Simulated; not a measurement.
An input (plane waves, PAW) for AcSe in the PtS-type structure that has something wrong with it:

```yaml
crystal:
  lattice:
    - [4.6630329558, 0.0, 0.0]
    - [0.0, 4.6630329558, 0.0]
    - [0.0, 0.0, 7.9629375966]
  atoms:
    - { symbol: Ac, position: [0.0, 0.5, 0.0] }
    - { symbol: Ac, position: [0.5, 0.0, 0.5] }
    - { symbol: Se, position: [0.0, 0.0, 0.25] }
    - { symbol: Se, position: [0.0, 0.0, 0.75] }
basis:
  ecutwfc: 600
  ecutrho_ratio: 5
kpoints:
  mp_grid: { grid: [1, 1, 1] }
hamiltonian:
  xc: pbe
scf:
  occupations: { method: gaussian, width: 0.05 }
  max_iter: 50
output:
  forces: true
  stress: true
```

Launched as:
```sh
dft run input.yaml --threads 2 --pin off --max-ram 3072MiB --backend cpu --events-out ev --progress --plain --runs-dir out
```

What the program printed:

SCF trace (energy estimate counted from the last row):
```
iteration  ΔE (eV)  density residual (eV)
        1   -3.552                 1.07e1
        2   -0.605                 1.44e0
        3   -0.041                1.83e-1
        4  4.4e-03                2.42e-2
        5  1.9e-03                3.25e-3
        6  2.1e-04                2.07e-4
        7  1.2e-05                1.48e-5
        8    0.000                9.46e-7
        9    0.000                1.21e-7
```

```
SCF 1 converged in 9 iterations: F = -43013.820886 eV  dr2 = 1.21e-7
SCF converged after 9 iterations
Free energy (F): -43013.820886 eV
E sigma→0 (E₀):  -43013.820886 eV
Fermi energy:    7.657074 eV
--- Forces (eV/Å), atoms counted from 1 ---
  atom   1  Ac     0.00000000     0.00000000     0.00000000
  atom   2  Ac     0.00000000     0.00000000     0.00000000
  atom   3  Se     0.00000000     0.00000000     0.00000000
  atom   4  Se     0.00000000     0.00000000     0.00000000
--- Stress (GPa, compression-positive) ---
        3.322543       0.000000       0.000000
        0.000000       3.322543       0.000000
        0.000000       0.000000      -7.480009
  P = ⅓ Tr σ = -0.2783 GPa (-2.783 kbar)
```

**Question.** What is wrong with it?

**Answer.** One k-point for a small cell. Against the sound input: kpoints.mp_grid.grid: [8, 8, 4] → [1, 1, 1] (the cap on iterations is only a precaution).

The run converged all the same, so nothing but a comparison shows the fault. Its energy lies -179 meV/atom from the sound one. It ran for 1.5 s on 2 threads of Arm Neoverse V2, on a shared host, peak memory 0.6 GiB. The run before the change (PBE, 600 eV, 8×8×4 mesh) gave:

```tsv
run	P (GPa)	gap on the mesh (eV)	cell moment (μB)	largest force component (eV/Å)
sound	0.0	metal	–	0.000
spoiled	-0.3	1.21	–	0.000
```

The structure was built from a prototype; whether the compound forms in it isn't claimed.
